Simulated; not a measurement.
Input:

Input:
```yaml
crystal:
  lattice:
    - [0.0, 1.7820856706, 1.7820856706]
    - [1.7820856706, 0.0, 1.7820856706]
    - [1.7820856706, 1.7820856706, 0.0]
  atoms:
    - { symbol: Cu, position: [0.0, 0.0, 0.0] }
kpoints:
  mp_grid: { grid: [20, 20, 20] }
basis: { xc_grid: 2 }
hamiltonian:
  xc: pbe
  dispersion: d3bj
  pseudopotentials: { kind: paw }
scf:
  occupations: { method: gaussian, width: 0.1 }
relax:
  f_tol: 0.01
  max_steps: 60
  cell: { stress_tol: 0.03 }
output: { eigenvalues: true }
```

Output (shortened):

```
Pseudopotential: Cu, paw, valence charge 19
Functional definition: PBE
Crystal: 1 atoms, lattice volume = 11.319 Å³
Basis set: ecut = 420 eV, 229 PW (Γ), exchange–correlation on 36×36×36 points (8 copies of the dense FFT grid, shifted against one another)
Bands: 14, of which v1, the nominal top of the filled ones, is band 10 counted from 1 (9 counted from 0)
Symmetry: 48 space group operations
Space group: Fm-3m (ITA 225), of the structure as read, at distance tolerance 2.2e-5 Å
k-points: 256 of 8000
SCF iter   1: F=—  HF=-6625.768563 eV  |F-HF|=—  |Δ(HF+E_count)|=         —  Δρ=1.41e-3  dr2=1.17e-4  ethr=1.77e-3  ⟨swp⟩=5.3  Hψ=17946  notcnv=0
preconditioner: auto → none
SCF iter   2: F=—  HF=-6625.768657 eV  |F-HF|=—  |Δ(HF+E_count)|=   9.41e-5  Δρ=3.95e-4  dr2=4.10e-6  ethr=6.17e-7  ⟨swp⟩=2.1  Hψ=7418  notcnv=0
SCF iter   3: F=—  HF=-6625.768668 eV  |F-HF|=—  |Δ(HF+E_count)|=   1.11e-5  Δρ=1.79e-4  dr2=1.29e-6  ethr=2.16e-8  ⟨swp⟩=2.5  Hψ=5750  notcnv=0
iter 4 did not close the SCF: its close was put off for the readings that it lacked (scf_convergence_deferred on its scf_iter line)
SCF iter   4: F=-6625.768670 eV  HF=-6625.768670 eV  |F-HF|=6.57e-9  |Δ(HF+E_count)|=   2.17e-6  Δρ=1.34e-5  dr2=4.46e-9  ethr=6.80e-9  ⟨swp⟩=2.2  Hψ=4635  notcnv=0
iter 5 did not close the SCF: its close was put off for the readings that it lacked (scf_convergence_deferred on its scf_iter line)
SCF iter   5: F=-6625.768670 eV  HF=-6625.768670 eV  |F-HF|=2.06e-10  |Δ(HF+E_count)|=   1.30e-8  Δρ=1.89e-6  dr2=7.92e-11  ethr=2.35e-11  ⟨swp⟩=2.1  Hψ=5660  notcnv=0
SCF iter   6: F=-6625.768670 eV  HF=-6625.768670 eV  |F-HF|=9.09e-13  |Δ(HF+E_count)|=  2.48e-10  Δρ=7.04e-8  dr2=2.04e-13  ethr=1.00e-12  ⟨swp⟩=2.0  Hψ=10542  notcnv=0
SCF 1 converged in 6 iterations: F = -6625.768670 eV  dr2 = 2.04e-13
relax step   1: F+E_penalty+E_count = -6625.76867017 eV  Δ(F+E_penalty+E_count) = +0.000e0 eV  max|allowed force component| = 0.000e0 eV/Å  Δτ_max = 0.0000 Å  P = -0.113 GPa  Ω = 11.319 Å³  (6 SCF iters, dr2 threshold 1.00e-7 eV, accepted)
Crystal: 1 atoms, lattice volume = 11.315 Å³
iter 1 solved again at ethr=5.91e-9 eV; its pass at ethr=3.10e-3 eV (dr2=1.12e-6 eV) is discarded
SCF iter   1: F=—  HF=-6625.768677 eV  |F-HF|=—  |Δ(HF+E_count)|=         —  Δρ=1.22e-4  dr2=1.08e-6  ethr=5.91e-9  ⟨swp⟩=1.7  Hψ=21046  notcnv=0
preconditioner: auto → none
iter 2 did not close the SCF: its close was put off for the readings that it lacked (scf_convergence_deferred on its scf_iter line)
SCF iter   2: F=-6625.768675 eV  HF=-6625.768675 eV  |F-HF|=1.64e-8  |Δ(HF+E_count)|=   1.21e-6  Δρ=9.89e-6  dr2=5.96e-9  ethr=5.66e-9  ⟨swp⟩=2.2  Hψ=4893  notcnv=0
iter 3 did not close the SCF: its close was put off for the readings that it lacked (scf_convergence_deferred on its scf_iter line)
SCF iter   3: F=-6625.768675 eV  HF=-6625.768675 eV  |F-HF|=2.81e-9  |Δ(HF+E_count)|=   9.43e-9  Δρ=6.80e-6  dr2=4.35e-9  ethr=3.14e-11  ⟨swp⟩=2.0  Hψ=5925  notcnv=0
iter 4 did not close the SCF: its close was put off for the readings that it lacked (scf_convergence_deferred on its scf_iter line)
SCF iter   4: F=-6625.768675 eV  HF=-6625.768675 eV  |F-HF|=5.37e-11  |Δ(HF+E_count)|=   1.12e-9  Δρ=8.58e-7  dr2=1.96e-11  ethr=2.29e-11  ⟨swp⟩=2.4  Hψ=5010  notcnv=0
iter 5 did not close the SCF: its close was put off for the readings that it lacked (scf_convergence_deferred on its scf_iter line)
SCF iter   5: F=-6625.768675 eV  HF=-6625.768675 eV  |F-HF|=9.09e-13  |Δ(HF+E_count)|=  7.09e-11  Δρ=5.69e-8  dr2=1.92e-13  ethr=1.00e-12  ⟨swp⟩=1.7  Hψ=4510  notcnv=0
SCF iter   6: F=-6625.768675 eV  HF=-6625.768675 eV  |F-HF|=0.00e0  |Δ(HF+E_count)|=  9.09e-13  Δρ=5.00e-9  dr2=7.28e-16  ethr=1.00e-12  ⟨swp⟩=1.0  Hψ=8193  notcnv=0
SCF 2 converged in 6 iterations: F = -6625.768675 eV  dr2 = 7.28e-16
relax step   2: F+E_penalty+E_count = -6625.76867544 eV  Δ(F+E_penalty+E_count) = -5.274e-6 eV  max|allowed force component| = 0.000e0 eV/Å  Δτ_max = 0.0000 Å  P = -0.059 GPa  Ω = 11.315 Å³  energy of the carried Pulay correction = +3.282e-6 eV  (6 SCF iters, …
Crystal: 1 atoms, lattice volume = 11.311 Å³
iter 1 solved again at ethr=7.14e-9 eV; its pass at ethr=3.10e-3 eV (dr2=1.36e-6 eV) is discarded
SCF iter   1: F=—  HF=-6625.768681 eV  |F-HF|=—  |Δ(HF+E_count)|=         —  Δρ=1.34e-4  dr2=1.30e-6  ethr=7.14e-9  ⟨swp⟩=1.7  Hψ=21017  notcnv=0
preconditioner: auto → none
SCF iter   2: F=—  HF=-6625.768680 eV  |F-HF|=—  |Δ(HF+E_count)|=   1.25e-6  Δρ=1.08e-5  dr2=7.23e-9  ethr=6.83e-9  ⟨swp⟩=2.2  Hψ=4893  notcnv=0
iter 3 did not close the SCF: its close was put off for the readings that it lacked (scf_convergence_deferred on its scf_iter line)
SCF iter   3: F=-6625.768680 eV  HF=-6625.768680 eV  |F-HF|=3.41e-9  |Δ(HF+E_count)|=   1.14e-8  Δρ=7.48e-6  dr2=5.26e-9  ethr=3.81e-11  ⟨swp⟩=2.0  Hψ=5912  notcnv=0
iter 4 did not close the SCF: its close was put off for the readings that it lacked (scf_convergence_deferred on its scf_iter line)
SCF iter   4: F=-6625.768680 eV  HF=-6625.768680 eV  |F-HF|=6.18e-11  |Δ(HF+E_count)|=   1.36e-9  Δρ=9.39e-7  dr2=2.35e-11  ethr=2.77e-11  ⟨swp⟩=2.4  Hψ=5012  notcnv=0
iter 5 did not close the SCF: its close was put off for the readings that it lacked (scf_convergence_deferred on its scf_iter line)
SCF iter   5: F=-6625.768680 eV  HF=-6625.768680 eV  |F-HF|=9.09e-13  |Δ(HF+E_count)|=  8.64e-11  Δρ=6.29e-8  dr2=2.34e-13  ethr=1.00e-12  ⟨swp⟩=2.1  Hψ=5212  notcnv=0
SCF iter   6: F=-6625.768680 eV  HF=-6625.768680 eV  |F-HF|=0.00e0  |Δ(HF+E_count)|=  9.09e-13  Δρ=4.76e-9  dr2=6.95e-16  ethr=1.00e-12  ⟨swp⟩=1.0  Hψ=8197  notcnv=0
SCF 3 converged in 6 iterations: F = -6625.768680 eV  dr2 = 6.95e-16
relax step   3: F+E_penalty+E_count = -6625.76867979 eV  Δ(F+E_penalty+E_count) = -4.354e-6 eV  max|allowed force component| = 0.000e0 eV/Å  Δτ_max = 0.0000 Å  P = +0.000 GPa  Ω = 11.311 Å³  energy of the carried Pulay correction = +6.886e-6 eV  (6 SCF iters, …
Crystal: 1 atoms, lattice volume = 11.311 Å³
iter 1 solved again at ethr=2.72e-11 eV; its pass at ethr=3.10e-3 eV (dr2=5.18e-9 eV) is discarded
SCF iter   1: F=—  HF=-6625.768672 eV  |F-HF|=—  |Δ(HF+E_count)|=         —  Δρ=2.56e-6  dr2=9.10e-11  ethr=2.72e-11  ⟨swp⟩=4.6  Hψ=31826  notcnv=0
preconditioner: auto → none
SCF iter   2: F=—  HF=-6625.768671 eV  |F-HF|=—  |Δ(HF+E_count)|=   9.78e-7  Δρ=1.63e-6  dr2=1.29e-10  ethr=1.00e-12  ⟨swp⟩=2.0  Hψ=5751  notcnv=0
SCF iter   3: F=—  HF=-6625.768671 eV  |F-HF|=—  |Δ(HF+E_count)|=  4.09e-11  Δρ=5.42e-7  dr2=9.98e-12  ethr=1.00e-12  ⟨swp⟩=1.0  Hψ=3652  notcnv=0
iter 4 did not close the SCF: its close was put off for the readings that it lacked (scf_convergence_deferred on its scf_iter line)
SCF iter   4: F=-6625.768671 eV  HF=-6625.768671 eV  |F-HF|=1.82e-12  |Δ(HF+E_count)|=  1.82e-12  Δρ=6.97e-8  dr2=1.48e-13  ethr=1.00e-12  ⟨swp⟩=1.0  Hψ=3584  notcnv=0
iter 5 did not close the SCF: its close was put off for the readings that it lacked (scf_convergence_deferred on its scf_iter line)
SCF iter   5: F=-6625.768671 eV  HF=-6625.768671 eV  |F-HF|=0.00e0  |Δ(HF+E_count)|=  9.09e-13  Δρ=8.66e-9  dr2=3.47e-15  ethr=1.00e-12  ⟨swp⟩=1.0  Hψ=3584  notcnv=0
iter 6 did not close the SCF: its close was put off for the readings that it lacked (scf_convergence_deferred on its scf_iter line)
SCF iter   6: F=-6625.768671 eV  HF=-6625.768671 eV  |F-HF|=9.09e-13  |Δ(HF+E_count)|=  1.82e-12  Δρ=1.49e-9  dr2=9.47e-17  ethr=1.00e-12  ⟨swp⟩=1.0  Hψ=3584  notcnv=0
iter 7 did not close the SCF: its close was put off for the readings that it lacked (scf_convergence_deferred on its scf_iter line)
SCF iter   7: F=-6625.768671 eV  HF=-6625.768671 eV  |F-HF|=1.82e-12  |Δ(HF+E_count)|=  9.09e-13  Δρ=1.61e-10  dr2=1.30e-18  ethr=1.00e-12  ⟨swp⟩=1.0  Hψ=3584  notcnv=0
SCF iter   8: F=-6625.768671 eV  HF=-6625.768671 eV  |F-HF|=0.00e0  |Δ(HF+E_count)|=    0.00e0  Δρ=2.47e-11  dr2=0.0  ethr=1.00e-12  ⟨swp⟩=1.1  Hψ=8241  notcnv=0
SCF 4 converged in 8 iterations: F = -6625.768671 eV  dr2 = 0.0
relax step   4: F+E_penalty+E_count = -6625.76867100 eV  Δ(F+E_penalty+E_count) = +8.792e-6 eV  max|allowed force component| = 0.000e0 eV/Å  Δτ_max = 0.0000 Å  P = +0.002 GPa  Ω = 11.311 Å³  stress off target by 1.64e-3 GPa  SCF on the basis re-selected at …
basis re-selected at this cell: Δ(F+E_penalty+E_count) = +8.792e-6 eV, ΔP = +0.002 GPa vs the last step
SCF converged after 8 iterations
Stability not checked: this state was not tested for a lower state beside it, because too few of the mixer's solves of this state at the end of the SCF gave a …
Free energy (F): -6625.768671 eV
Harris-Foulkes:  -6625.768671 eV  (|F-HF|=0.00e0)
Internal energy: -6625.767361 eV  (E = F + TS)
E sigma→0 (E₀):  -6625.768016 eV
Entropy (-TS):   -0.001310 eV (-1.310 meV/atom)
Fermi energy:    17.702274 eV
--- Per-component energies (eV) ---
  E_band       = -343.544339
  E_kinetic    = 300.544066
  E_local      = -3970.455156  (includes V_loc(G=0)·N_el)
  E_nonlocal   = 389.268948
  E_hartree    = 1751.948889
  E_xc         = -89.991351
  E_vxc        = -116.164966  (∫ρ·V_xc dr)
  E_paw        = -1662.243339  (= ΣΔE_a)
  E_vpaw       = -450.635249  (= ΣTr[D̂ρ^β])
  E_aug_tail   = 0.000240  (compensation charges beyond the density's cutoff)
  E_ewald      = -3344.229761
  E_disp       = -0.609897  (pairwise vdW)
  E_smearing   = -0.001310  (= −TS)
  E_closure    = 0.000000  (closes the sum)
  Σ components = -6625.768671   (vs F -6625.768671, Δ=0.00e0)
  [band-id]    e_kinetic+e_local+e_nonlocal+2·e_hartree+e_vxc+e_vpaw+e_augmentation_tail = -343.544339   (vs E_band -343.544339, Δ=1.49e-8)
--- Forces (eV/Å), atoms counted from 1 ---
  atom   1  Cu     0.00000000     0.00000000     0.00000000
  max |Σ_I F_I| component: 0.0 eV/Å
--- Stress (GPa, compression-positive) ---
        0.001635       0.000000       0.000000
        0.000000       0.001635       0.000000
        0.000000       0.000000       0.001635
  P = ⅓ Tr σ = 0.0016 GPa (0.016 kbar)
--- Band table (eV; the first three rows and the last of 256) ---
  k-point 0: bands = ["-94.9633", "-52.2639", "-52.2639", "-52.2639", "7.9719", "14.5824", "14.5824", "14.5824", "15.4739", "15.4739", "40.6742", "43.5082", "43.5082", "43.5082"]
  k-point 1: bands = ["-94.9629", "-52.2670", "-52.2644", "-52.2644", "8.0662", "14.5611", "14.6013", "14.6013", "15.4663", "15.4663", "40.2058", "42.2336", "43.1997", "43.1997"]
  k-point 2: bands = ["-94.9617", "-52.2761", "-52.2657", "-52.2657", "8.3462", "14.5020", "14.6518", "14.6518", "15.4491", "15.4491", "38.2280", "41.4997", "42.6031", "42.6031"]
  k-point 255: bands = ["-94.9409", "-52.3487", "-52.3487", "-52.3132", "13.3638", "14.0227", "14.0227", "15.4249", "16.2451", "24.0653", "24.0653", "26.2341", "26.8735", "46.5293"]
--- Relaxed structure (3 steps of the walk, 3 accepted, 1 SCFs on fresh bases) ---
  F+E_penalty+E_count = -6625.76867100 eV   max|allowed force component| = 0.000e0 eV/Å   (the final SCF, on the basis selected at the relaxed cell)
  cell:  # Å, volume = 11.3114 Å³
    - [0.0, 1.7816778399859967, 1.7816778399859967]
    - [1.7816778399859967, 0.0, 1.7816778399859967]
    - [1.7816778399859967, 1.7816778399859967, 0.0]
  atoms:
    - { symbol: Cu, position: [0.0, 0.0, 0.0] }
```

Cost: roughly 14 core-seconds on shared cores.

The PBE+D3(BJ) relaxation kept the symmetry of its start. The run is not spin-polarised. The pairwise dispersion correction was not fitted to metals.

Potentials: the later of the program's two PAW sets.

The program is a plane-wave DFT code.
